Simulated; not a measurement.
An input:

Input:
```yaml
crystal:
  lattice:
    - [-1.8952160612, 1.8952160612, 1.5548082025]
    - [1.8952160612, -1.8952160612, 1.5548082025]
    - [1.8952160612, 1.8952160612, -1.5548082025]
  atoms:
    - { symbol: Hg, position: [0.0, 0.0, 0.0] }
kpoints:
  mp_grid: { grid: [17, 17, 17] }
  band_path:
    path:
      - [[0.0, 0.0, 0.0], [0.0, 0.0, 0.5], [-0.5, 0.5, 0.5], [0.0, 0.0, 0.0], [0.4182581845, 0.4182581845, -0.4182581845]]  # Γ-X-M-Γ-Z
      - [[-0.4182581845, 0.5817418155, 0.4182581845], [-0.5, 0.5, 0.5]]  # Z_0-M
      - [[0.0, 0.0, 0.5], [0.25, 0.25, 0.25], [0.0, 0.5, 0.0], [0.0, 0.0, 0.0]]  # X-P-N-Γ
    npoints: 14
basis: { xc_grid: 2 }
hamiltonian:
  xc: lda
  pseudopotentials: { kind: paw }
scf:
  n_extra_bands: 8
  convergence: { dr2_threshold: 0.0000000001 }
  occupations: { method: gaussian, width: 0.1 }
checkpoint: { write: metal.run }
output:
  forces: true
  stress: true
  eigenvalues: true
  cutoff_correction: 700 eV
  dos:
    e_range: [-15.0, 12.0]
    de: 0.05
    nscf_kmesh: { grid: [26, 26, 26] }
    projected: { site_lists: { cell: [Hg] } }
```

**Question.** How many symmetry operations and irreducible k-points will the run report?

**Answer.** 16 operations, 405 of 4913 k-points.

**Question.** With a cutoff of 420 eV, how many plane waves at Γ?

**Answer.** 449.

It took roughly 40 core-seconds on shared server cores.

Space group I4/mmm (body-centred tetragonal). The workflow started from a Materials Project entry (that database holds measured and hypothetical structures alike); the Crystallography Open Database copy checked does not list it. It is not the usual solid phase (space group No. 166). The cell was relaxed with LDA under the symmetry of its start; whether a distortion lowers the energy is not shown. The substance is a gas or liquid at ambient conditions. Spin–orbit coupling is left out wherever it is not named.

Potentials: the later of the program's two PAW sets.

The program is a plane-wave DFT code.
